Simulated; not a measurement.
The relaxed structure here is a generated cell of MoP: the first start was made by placing the elements on the sites of a structure type, and the end was not matched to a known phase here, so it may be hypothetical.

One stationary structure of MoP. Method: PBEsol (plane waves to 420 eV, PAW, scalar-relativistic).

```
CELL_PARAMETERS angstrom
      4.93561     0.00000     0.00000
      0.00000     4.59647     0.00000
     -0.72407     0.00000     4.88934
ATOMIC_POSITIONS crystal
  Mo 0.80078 0.25000 0.03300
  Mo 0.19922 0.75000 0.96700
  Mo 0.18611 0.25000 0.59752
  Mo 0.81389 0.75000 0.40248
  P  0.68062 0.25000 0.51633
  P  0.31938 0.75000 0.48367
  P  0.29540 0.25000 0.11577
  P  0.70460 0.75000 0.88423
```

Q: Determine the symmetry and give the standard cell with its independent sites.

A: Space group P2₁/m (No. 11); a = 4.936 Å, b = 4.596 Å, c = 4.943 Å, α = 90.00°, β = 98.42°, γ = 90.00°

| atom | site | symmetry | x | y | z |
|---|---|---|---|---|---|
| Mo | 2e | m | 0.8008 | 0.2500 | 0.0330 |
| Mo | 2e | m | 0.1861 | 0.2500 | 0.5975 |
| P | 2e | m | 0.6806 | 0.2500 | 0.5163 |
| P | 2e | m | 0.2954 | 0.2500 | 0.1158 |

Q: Give the shortest distances between elements (the closest pairs, up to four, under 3.6 Å).

A: Mo–P 2.42 Å; P–P 2.54 Å; Mo–Mo 2.93 Å.

| Property | Result |
|---|---|
| Volume per atom | 13.87 Å³ |
| Band gap | no gap (metallic) |
| Density of states at the Fermi level | about 0.50 states/eV/atom (0.05 eV Fermi–Dirac broadening, 10×10×10 k-mesh) |

No spin polarisation in the result.

It was reached from a disturbed copy of a P4₂/mnm (No. 136) cell, against which it lies -0.33 eV/atom.
